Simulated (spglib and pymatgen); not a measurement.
# LiTl: a form to analyse

LiTl: cubic, a = 3.4398 Å, b = 3.4398 Å, c = 3.4398 Å, α = 90.00°, β = 90.00°, γ = 90.00°.

**Question.** Compute d for (-1 -1 2) and (0 -1 3) and their interplanar angle.

**Answer.** d(-1 -1 2) = 1.404 Å, d(0 -1 3) = 1.088 Å, angle between normals 25.4°; both lie in the zone [-1 3 1].

**Question.** Compute d for (-1 0 1) and (310) and their interplanar angle.

**Answer.** d(-1 0 1) = 2.432 Å, d(310) = 1.088 Å, angle between normals 132.1°; both lie in the zone [-1 3 -1].

**Question.** Give the spacings of the planes (301) and (3 -2 3) and the angle between them.

**Answer.** d(301) = 1.088 Å, d(3 -2 3) = 0.733 Å, angle between normals 36.0°; both lie in the zone [1 -3 -3].

Structure: Materials Project mp-934, relaxed with DFT. (spglib and pymatgen; tolerance 0.01 Å.)
